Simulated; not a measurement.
InIr3N (anti-perovskite), relaxed with PBE (plane waves, PAW): a = b = c = 4.1607 Å, α = β = γ = 90.00°.

```
Property              Result
--------------------  ------
ΔH_f (eV/atom)          0.57
B₀ by P(V) fit (GPa)     237
```

Problem. The same phase is relaxed and computed with PBEsol in the same code. What are the cell and these values now?

Solution. a = b = c = 4.1115 Å, α = β = γ = 90.00°.

- ΔH_f (eV/atom): 0.51
- B₀ by P(V) fit (GPa): 266

Typed or built starts, not in the databases checked: InIr3N, anti-perovskite. Began spin-polarised and lost the moments: InIr3N, anti-perovskite with PBE; InIr3N, anti-perovskite with PBEsol. Unstable at this level: InIr3N, anti-perovskite with PBEsol. All cells were relaxed under the symmetry of their starts (and spin orders); stability against distortions was not tested throughout. Scalar-relativistic: spin–orbit coupling is off unless named, which matters more the heavier the elements.

Potentials: the later of the program's two PAW sets.

The program is a plane-wave DFT code.

Formation energies count from the lowest solids of the elements computed at the same level, not from gases.
